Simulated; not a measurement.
# Molecular dynamics of CaGdS₂

Level of theory: DFT, PBE, scalar-relativistic, collinear spin; plane waves to 420 eV with PAW datasets, 2×2×3 k-mesh, Gaussian smearing of 0.05 eV; PAW files: the program's generated set soft_2.

The chain of runs began from a structure of the Materials Project database, expanded in volume; all values here are this work's own. Such entries can be computed or ordered models and not known phases.

A 2×2×1 supercell of the relaxed crystal (16 atoms) starts from its ideal positions with Maxwell–Boltzmann velocities for 150 K; NVT with a Nosé–Hoover thermostat, time step 2.0 fs.

```xyz
16
Lattice="7.974 0.000 0.000 0.000 7.974 0.000 0.000 0.000 5.668" Properties=species:S:1:pos:R:3 pbc="T T T"
Ca    0.000    3.987    0.000
Gd    1.993    1.993    2.834
S     3.987    0.000    2.834
S     1.993    1.993    0.000
Ca    0.000    7.974    0.000
Gd    1.993    5.980    2.834
S     3.987    3.987    2.834
S     1.993    5.980    0.000
Ca    3.987    3.987    0.000
Gd    5.980    1.993    2.834
S     7.974    0.000    2.834
S     5.980    1.993    0.000
Ca    3.987    7.974    0.000
Gd    5.980    5.980    2.834
S     7.974    3.987    2.834
S     5.980    5.980    0.000
```

Starting moments (μB, in the order of the atoms): 0.0, 7.46, 0.0, 0.0, 0.0, 7.46, 0.0, 0.0, 0.0, 7.46, 0.0, 0.0, 0.0, 7.46, 0.0, 0.0.

**Question.** How do temperature, potential energy and pressure develop over the first steps?

**Answer.** Kinetic energy flows into the lattice: the temperature goes from 150 K to a minimum of 33 K at 36 fs and stands at 86 K after 80 fs, with the potential energy 10 meV/atom over the start. Starting from the bottom of their wells, the modes swing together and trade kinetic for potential energy, and the thermostat adds or takes energy besides: kinetic plus potential energy has changed by 3 meV/atom at the last step. The run is far too short for thermal averages. The temperature counts 3N − 3 degrees of freedom, and the pressure holds the kinetic part.

```
t (fs)  T (K)  E_pot − E_pot(0) (meV/atom)  P (GPa)  rms shift (Å)  drift of the conserved energy (meV/atom)
   0.0    150                          0.0     0.14          0.000                                      0.00
   2.0    149                          0.1     0.14          0.006                                      0.00
   4.0    146                          0.5     0.15          0.011                                      0.00
   6.0    142                          1.0     0.16          0.017                                      0.00
   8.0    135                          1.8     0.17          0.022                                      0.00
  10.0    128                          2.7     0.19          0.027                                      0.01
  12.0    119                          3.8     0.20          0.032                                      0.01
  14.0    109                          4.9     0.22          0.037                                      0.01
  16.0     99                          6.2     0.24          0.042                                      0.01
  18.0     89                          7.5     0.26          0.046                                      0.02
  20.0     79                          8.7     0.29          0.050                                      0.02
  22.0     69                          9.9     0.31          0.053                                      0.02
  24.0     60                         11.0     0.32          0.056                                      0.02
  26.0     52                         12.0     0.34          0.059                                      0.03
  28.0     45                         12.9     0.35          0.061                                      0.03
  30.0     40                         13.5     0.36          0.063                                      0.03
  32.0     36                         14.0     0.37          0.065                                      0.03
  34.0     34                         14.3     0.38          0.066                                      0.03
  36.0     33                         14.4     0.38          0.067                                      0.03
  38.0     34                         14.3     0.37          0.068                                      0.03
  40.0     37                         14.0     0.37          0.068                                      0.03
  42.0     41                         13.6     0.36          0.068                                      0.02
  44.0     46                         13.0     0.34          0.067                                      0.02
  46.0     52                         12.3     0.33          0.067                                      0.02
  48.0     59                         11.5     0.32          0.066                                      0.02
  50.0     66                         10.7     0.30          0.065                                      0.02
  52.0     73                          9.9     0.28          0.064                                      0.01
  54.0     81                          9.1     0.27          0.063                                      0.01
  56.0     88                          8.4     0.25          0.062                                      0.01
  58.0     94                          7.7     0.24          0.061                                      0.01
  60.0    100                          7.2     0.22          0.060                                      0.01
  62.0    104                          6.8     0.21          0.060                                      0.01
  64.0    107                          6.6     0.21          0.060                                      0.01
  66.0    109                          6.5     0.20          0.060                                      0.01
  68.0    110                          6.6     0.20          0.061                                      0.01
  70.0    109                          6.9     0.20          0.062                                      0.01
  72.0    107                          7.3     0.21          0.063                                      0.01
  74.0    103                          7.9     0.22          0.064                                      0.01
  76.0     98                          8.7     0.23          0.066                                      0.01
  78.0     93                          9.5     0.24          0.068                                      0.01
  80.0     86                         10.4     0.25          0.069                                      0.02
```

**Question.** At t = 48.0 fs the atoms stand as follows. Give the forces (eV/Å).
```xyz
16
Lattice="7.974 0.000 0.000 0.000 7.974 0.000 0.000 0.000 5.668" Properties=species:S:1:pos:R:3 pbc="T T T"
Ca   -0.031    4.031    0.019
Gd    2.002    2.041    2.790
S     3.993    0.038    2.827
S     1.935    1.994    0.010
Ca    0.036    7.875   -0.059
Gd    1.979    5.975    2.848
S     4.021    3.958    2.828
S     1.976    5.974    0.068
Ca    3.973    4.065    0.056
Gd    6.001    1.975    2.768
S     7.993    0.002    2.854
S     5.975    1.979    0.001
Ca    3.994    8.024    0.057
Gd    5.983    5.928    2.885
S     7.944    4.001    2.820
S     5.947    6.028    0.055
```

**Answer.** 
```
atom     Fx     Fy     Fz
 Ca1  -0.03  -0.24  -0.12
 Gd2  -0.14  -0.19   0.32
  S3  -0.06  -0.25   0.24
  S4   0.24   0.15  -0.20
 Ca5  -0.22   0.55   0.39
 Gd6   0.17   0.04   0.17
  S7  -0.22   0.19   0.24
  S8   0.20   0.02  -0.30
 Ca9   0.03  -0.43  -0.31
Gd10  -0.02   0.05   0.39
 S11  -0.06  -0.08  -0.27
 S12   0.11   0.15  -0.21
Ca13  -0.18  -0.07  -0.31
Gd14  -0.14   0.50  -0.09
 S15   0.24  -0.15   0.15
 S16   0.09  -0.25  -0.11
```

It ran for 10 min on 8 threads of Arm Neoverse V1 (shared host), peak memory 1.9 GiB.

Without a U the 4f levels of Gd lie too near the Fermi level, so their share of the states there, and what hangs on it, is overstated. These numbers lack spin–orbit coupling. The k-mesh is coarse, so small energy differences aren't converged.
